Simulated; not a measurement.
TePd (CsCl type, space group No. 221), plane-wave PAW PBE, all energies at zero smearing, with the estimated change up to a 700 eV cutoff added, with one set of potentials and settings (totals compare only within such a set). Cell of 2 atoms (1 Pd, 1 Te): -13953.181 eV.

| element | reference phase | E (eV/atom) |
|---|---|---|
| Pd | Fm-3m, 1 atoms in the cell | -6972.9107 |
| Te | P3_221, 3 atoms in the cell | -6980.0553 |

Formation energy per atom, worked out: (-13953.181 − 1×(-6972.9107) − 1×(-6980.0553))/2 = -0.107 eV/atom (-10 kJ per mol of atoms), at 0 K, without zero-point energy or fitted corrections.

Space group Pm-3m (CsCl type). A made-up cell: these elements were put on the sites of a structure type; neither database checked (COD, Materials Project) lists it. COD files the formula under space group No. 194, so this cell is another polymorph or a model. Its standing as an ambient phase is unchecked. Symmetry was held in the PBE relaxation; its stability against distortions is not shown here. No spin polarisation was allowed. The references are the lowest solids computed at this level, not always the standard phases. Scalar-relativistic: spin–orbit coupling is off unless named, which matters more the heavier the elements.

Potentials: the earlier of the program's two PAW sets.
